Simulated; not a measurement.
Ag:
```xyz
1
Lattice="2.7891 0.0000 0.0000 -1.3946 2.4155 0.0000 0.0000 0.0000 26.0000" Properties=species:S:1:pos:R:3 pbc="T T F"
Ag     0.0000     0.0000    13.0000
```
Free-standing layer in the xy plane with vacuum along z and no interaction between images.

Relaxed with PBE. Special points in fractions of this cell's reciprocal vectors: Γ (0.000, 0.000, 0.000); M (0.500, 0.000, 0.000); K (0.333, 0.333, 0.000).

Question: List the band energies nearest the Fermi level at these points for the unnamed program at the PBE level (PAW).

Answer: In eV from the Fermi level; about four levels below and three above (degenerate sets whole), none deeper than 8.9 eV; … stands for higher levels left out; points with the same levels are listed once.

```tsv
k	below	above
Γ	-4.16 -4.16 -3.30 -2.81 -2.81	0.93 …
M	-4.59 -3.15 -3.09 -2.15	1.99 …
K	-4.10 -4.10 -4.03 -4.03 -3.14	…
```

Space group P6/mmm (flat triangular-type). The layer was typed in or built on a layer type; whether it exists free-standing was not checked. It is flat by the symmetry kept. Symmetry was held in the PBE relaxation; its stability against distortions is not shown here. The run is not spin-polarised. Spin–orbit coupling is left out wherever it is not named.

Potentials: the later of the program's two PAW sets.
